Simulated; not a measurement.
NbO$_{2}$:
```yaml
crystal:
  lattice:
    - [1.53349, 0.88536, 5.36780]
    - [-1.53349, 0.88536, 5.36780]
    - [0.00000, -1.77072, 5.36780]
  atoms:
    - { symbol: Nb, position: [0.00000, 0.00000, 0.00000] }
    - { symbol: O, position: [0.26557, 0.26557, 0.26557] }
    - { symbol: O, position: [0.73443, 0.73443, 0.73443] }
```

Relaxed with PBE. Special points in fractions of this cell's reciprocal vectors: Γ (0.000, 0.000, 0.000); T (0.500, 0.500, 0.500); H2 (0.815, 0.185, 0.500); H0 (0.500, -0.185, 0.185); L (0.500, 0.000, 0.000); S0 (0.342, -0.342, 0.000); S2 (0.658, 0.000, 0.342); F (0.500, 0.000, 0.500).

Problem. List the band energies nearest the Fermi level at these points for PBE (plane waves, PAW).

Solution. In eV from the Fermi level; about four levels below and three above (degenerate sets whole), none deeper than 8.9 eV; points with the same levels are listed once.

| k | below | above |
|---|---|---|
| Γ | -3.68 -3.68 -0.11 -0.11 | 1.68 3.54 4.78 4.78 |
| T | -3.69 -3.69 -0.10 -0.10 | 1.67 4.78 4.78 |
| H2 | -5.80 -5.10 -4.89 -4.17 | 0.46 1.21 1.42 |
| L | -5.23 -4.16 -4.07 -0.33 | 1.81 1.89 4.75 |
| S0 | -5.82 -4.99 -4.99 -4.19 | 0.47 1.28 1.34 |
| F | -5.28 -4.20 -4.02 -0.50 | 1.83 1.89 4.86 |

Space group R-3m. The cell is a constructed one: a structure type filled with these elements; neither database checked (COD, Materials Project) lists it. COD files the formula under space group No. 88, so this cell is another polymorph or a model. Its standing as an ambient phase is unchecked. The PBE relaxation kept the symmetry of its start; its stability against distortions is not shown here. The run is not spin-polarised. A crystal of weakly bound layers computed without a dispersion correction: the cell and the soft elastic constants depend strongly on that. With an odd number of electrons in the cell and no spin polarisation, the count alone makes it a metal. Scalar-relativistic: spin–orbit coupling is off unless named, which matters more the heavier the elements.

Potentials: the later of the program's two PAW sets.
